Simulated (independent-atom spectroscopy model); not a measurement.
# X-ray reflectivity of CaF₂ / GaAs

Simulated: specular X-ray reflectivity by Parratt recursion with Névot-Croce roughness and Henke factors; no beam divergence or background; θ is the grazing angle of incidence, not 2θ. Photon energy 10000 eV; layers from the top.

| layer | density (g/cm³) | thickness (nm) | roughness of its top (nm) |
| --- | --- | --- | --- |
| CaF₂ | 2.71 | 2.8 | 0.87 |
| GaAs | 5.32 | substrate | 0.24 |

(θ (°), log₁₀ R): (0.100, -0.01), (0.150, -0.02), (0.200, -0.03), (0.250, -0.44), (0.300, -1.33), (0.350, -1.87), (0.400, -2.34), (0.450, -2.78), (0.500, -3.25), (0.550, -3.78), (0.600, -4.50), (0.650, -5.83), (0.700, -5.10), (0.750, -4.63), (0.800, -4.43), (0.850, -4.34), (0.900, -4.31), (0.950, -4.32), (1.000, -4.35), (1.050, -4.40), (1.100, -4.47), (1.150, -4.55), (1.200, -4.64), (1.250, -4.74), (1.300, -4.84), (1.350, -4.95), (1.400, -5.06), (1.450, -5.17), (1.500, -5.28), (1.550, -5.38), (1.600, -5.47), (1.650, -5.56), (1.700, -5.63), (1.750, -5.70), (1.800, -5.77), (1.850, -5.83), (1.900, -5.88), (1.950, -5.94), (2.000, -5.99), (2.050, -6.05), (2.100, -6.10), (2.150, -6.16), (2.200, -6.21), (2.250, -6.27), (2.300, -6.32), (2.350, -6.38), (2.400, -6.43), (2.450, -6.49), (2.500, -6.54), (2.550, -6.60)

The reflectivity stays below one half from 0.25° on. Away from its ends the grid shows 1 minimum deeper than 0.02 in log₁₀ R, and log₁₀ R is -6.6 at 2.55°.
